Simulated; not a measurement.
# PaS (WC-type structure)

Method: r²SCAN, scalar-relativistic; collinear spin; PAW, 500 eV, Γ-centred 12×12×10 mesh, 0.05 eV Gaussian smearing; PAW files: the program's generated set soft_2.

```xyz
2
Lattice="3.6236 0.0000 0.0000 -1.8118 3.1382 0.0000 0.0000 0.0000 3.8149" Properties=species:S:1:pos:R:3 pbc="T T T"
Pa    0.0000    0.0000    0.0000
S     1.8118    1.0461    1.9075
```

This is a trial structure: such lanthanide and actinide compounds mostly take the rock-salt structure.

The geometry is fixed. Moments are started on Pa in several ways. q is the propagation vector of an order in a doubled cell, in units of this cell's reciprocal vectors; doubled cells take an equivalent mesh or are counted from a ferromagnetic run in the same cell, unless said otherwise. Energies count from the first row, the state in which the cell was relaxed.

The starts:
- ferromagnetic
- no spin polarisation
- antiparallel, q = (0, 0, 1/2)
- antiparallel, q = (0, 1/2, 0)

**Question.** Which start ends lowest, and how far above it lies the solution without spin polarisation?

**Answer.** Lowest, alike within 0.5 meV/atom: ferromagnetic; antiparallel, q = (0, 0, 1/2) (which ended parallel), though «antiparallel, q = (0, 1/2, 0)» lies within 1.3 meV/atom, too near to part. Without spin polarisation the energy is 3.4 meV/atom higher.

| start | largest typed moment (μB) | ΔE (meV/atom) | gap on the mesh (eV) | P (GPa) | final spin moments (μB) |
| --- | --- | --- | --- | --- | --- |
| ferromagnetic | 0.22* | 0.0 | metal | 0.0 | Pa 0.20 |
| no spin polarisation | 0.00 | 3.4 | metal | -0.3 | none |
| antiparallel, q = (0, 0, 1/2) | 2.00 | 0.0 | metal | 0.0 | Pa -0.20 |
| antiparallel, q = (0, 1/2, 0) | 2.00 | 1.3 | metal | 0.2 | Pa 0.28, -0.28 |

A star marks runs that didn't start from the typed moments alone: the program put its own moment for the open shell in their place.

These starts lost their opposed signs and ended with parallel moments: antiparallel, q = (0, 0, 1/2).

Only orders that fit these small cells were tried, so the real crystal's order may be another.

Spin–orbit coupling, which matters for such heavy elements, is left out. Site moments are of spin, integrated over atomic spheres.

Time and hardware: 6 of the runs behind this (inputs of 2 to 4 atoms) took 24 s to 4.3 min of wall time each (median 80 s), on 2 threads of Arm Neoverse V1. For example: r2SCAN fixed-volume relaxation (2 atoms), 74 s; r2SCAN single point (4 runs, 2 to 4 atoms), 24 s to 4.3 min each. Launch command: `dft run input.yaml --threads 2 --pin off --max-ram 3072MiB --backend cpu --events-out ev --progress --plain --runs-dir out`. Each time covers all that its run computed. The hosts were shared, so the times are rough. The program was a development build.
